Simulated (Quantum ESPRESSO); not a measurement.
```
CELL_PARAMETERS angstrom
      4.48110     0.00000     0.00000
      0.00000     4.48110     0.00000
      0.00000     0.00000     6.31509
ATOMIC_POSITIONS crystal
  Al 0.00000 0.00000 0.00000
  In 0.50000 0.50000 0.50000
  Sb 0.00000 0.50000 0.23337
  Sb 0.50000 0.00000 0.76663
```

Cell and atoms were relaxed with PBEsol from Materials Project entry mp-1228890, within its symmetry.

What does norm-conserving PBE (stringent potentials; Quantum ESPRESSO, 100 Ry, scalar-relativistic) give for the electronic structure near the Fermi level?

The PBE gap is direct, 0.56 eV at Γ. Spin-orbit coupling is left out, which matters for elements this heavy: edges can move by tenths of an eV.

The structure is a Materials Project entry; no match was found in the copy of COD used, and its stability was not checked.
